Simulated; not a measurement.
Given:

AgI:
```
CELL_PARAMETERS angstrom
      0.00000     2.99262     2.99262
      2.99262     0.00000     2.99262
      2.99262     2.99262     0.00000
ATOMIC_POSITIONS crystal
  Ag 0.00000 0.00000 0.00000
  I  0.50000 0.50000 0.50000
```

This is the PBEsol-relaxed structure.

Question: All from PBEsol in a plane-wave PAW code, unless another level is named. Estimate the HSE06 gap on the PBEsol cell.

Answer: 1.60 eV.

Question: Give the gap with spin–orbit coupling.

Answer: 0.14 eV.

Question: What about the smallest direct gap on the standard path?

Answer: 2.48 eV.

Question: And the electron effective mass?

Answer: 0.21, 0.21, 0.44 mₑ (principal values).

Question: Give the weight of the valence-edge state by species (Voronoi cells).

Answer: I 62 %, Ag 38 %.

Space group Fm-3m (rock salt). This is a known high-pressure phase of the composition, computed here at zero pressure and temperature. The cell was relaxed with PBEsol under the symmetry of its start; its stability against distortions is not shown here. The run is not spin-polarised. Spin–orbit coupling is left out wherever it is not named.

Potentials: the later of the program's two PAW sets.
